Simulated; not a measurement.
BrGe:
```
BrGe
1.0
    4.23459     0.00000     0.00000
   -2.11730     3.66727     0.00000
    0.00000     0.00000    37.00000
Ge Br
2 2
Cartesian
  0.00000   2.44484  18.15476
  2.11730   1.22242  18.84524
  0.00000   2.44484  15.81115
  2.11730   1.22242  21.18885
```
Free-standing layer in the xy plane with vacuum along z and no interaction between images.

In-plane strain on the PBE-relaxed layer, atoms relaxed; the unnamed program at the PBE level (PAW). Strained cells keep their symmetry and size, so buckling under compression is not allowed; words on stability below refer to the unstrained layer.

| strain x / y (%) | ΔE (meV/atom) | tension xx (N/m) | tension yy (N/m) | thickness (Å) | work function (eV) |
|---|---|---|---|---|---|
| -4 / -4 | 18.7 | -2.15 | -2.15 | 5.42 | 5.36 |
| -2 / -2 | 4.4 | -0.96 | -0.96 | 5.40 | 5.63 |
| -1 / 0 | … | … | … | … | … |
| 0 / 0 | 0.0 | 0.00 | 0.00 | 5.38 | 5.74 |
| 1 / 0 | 0.4 | 0.33 | 0.08 | 5.37 | 5.76 |
| 2 / 2 | … | … | … | … | … |
| 4 / 4 | 14.4 | 1.32 | 1.32 | 5.34 | 5.86 |

### Question
Fill in the missing entries.

### Answer

- 2 / 2, ΔE (meV/atom): 3.9
- 2 / 2, tension xx (N/m): 0.75
- 2 / 2, tension yy (N/m): 0.75
- 2 / 2, thickness (Å): 5.36
- 2 / 2, work function (eV): 5.81
- -1 / 0, ΔE (meV/atom): 0.4
- -1 / 0, tension xx (N/m): -0.36
- -1 / 0, tension yy (N/m): -0.08
- -1 / 0, thickness (Å): 5.38
- -1 / 0, work function (eV): 5.71

Space group P-3m1 (capped honeycomb (chair)-type). The layer was typed in or built on a layer type; whether it exists free-standing was not checked. The PBE relaxation kept the symmetry of its start; whether a distortion lowers the energy is not shown.

Potentials: the later of the program's two PAW sets.
